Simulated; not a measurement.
MgZnTe2 as one 4-atom ordering (P3m1) on the wurtzite lattice, relaxed with r2SCAN, was run under altered settings. All numbers are computed, without spin polarisation but where a row says otherwise.

```yaml
crystal:
  lattice:
    - [4.43228, 0.00000, 0.00000]
    - [-2.21614, 3.83846, 0.00000]
    - [0.00000, 0.00000, 7.32996]
  atoms:
    - { symbol: Mg, position: [0.33333, 0.66667, 0.00156] }
    - { symbol: Zn, position: [0.66667, 0.33333, 0.50076] }
    - { symbol: Te, position: [0.33333, 0.66667, 0.38477] }
    - { symbol: Te, position: [0.66667, 0.33333, 0.86291] }
```

The base run's other keys:
```yaml
kpoints:
  mp_grid: { grid: [6, 6, 2] }
hamiltonian:
  xc: hse06
scf:
  occupations: { method: fixed }
  n_extra_bands: 5
```

It takes 15 iterations with 2443 plane waves at 420 eV and 14 k points, and leaves a mean stress of +0.26 GPa. The gap over this mesh is 2.236 eV. It ran on 4 threads of Arm Neoverse N1 (shared host).

Outcomes, with energy and stress as changes against the base:

| setting | outcome | ΔF (meV/atom) | Δ mean stress (GPa) | gap on the mesh (eV) | iterations | wall time |
| --- | --- | --- | --- | --- | --- | --- |
| PBE hybrid, exx coeff 0.35, unscreened | converged | – | -0.4 | 3.515 | 19 | 83 s |
| PBE hybrid, exx coeff 0.35, omega 0.5 1/Å | converged | – | +0.3 | 2.023 | 18 | 84 s |
| PBE hybrid, exx coeff 1.5, unscreened | refused | – | – | – | – | 0.04 s |
| scf.mixing.beta: 1.0 | converged | 0.0 | 0.0 | 2.236 | 20 | 79 s |

A dash marks a value that wasn't obtained or can't be compared. Stress is positive in compression. The base took 69 s. The base's mesh is coarse for a hybrid, so its own values aren't converged.

- PBE hybrid, exx coeff 0.35, unscreened. That is 35 % exact exchange, at all ranges, against HSE06's 25 % screened at 0.208 1/Å. The mean stress moves by -0.4 GPa and the gap on the mesh by +1.279 eV (to 3.515). Totals of different functionals aren't comparable.
- PBE hybrid, exx coeff 0.35, omega 0.5 1/Å. That is 35 % exact exchange, screened with ω = 0.5 1/Å, against HSE06's 25 % screened at 0.208 1/Å. The mean stress moves by +0.3 GPa and the gap on the mesh by -0.213 eV (to 2.023). Totals of different functionals aren't comparable.
- PBE hybrid, exx coeff 1.5, unscreened. The input is refused before any iteration. Error: invalid value for `hamiltonian.xc.exx.coeff`: must be finite and in (0, 1]; got 1.5

Within 1 meV an atom, 0.1 GPa and 0.005 eV of the base stay: scf.mixing.beta: 1.0.

Spin-orbit coupling is left out, which matters wherever the heavy atoms make up the band edges.

The stress of a hybrid is loosely converged in these runs.

The meshes of the hybrids are coarse, so their gaps aren't converged to the digits shown.
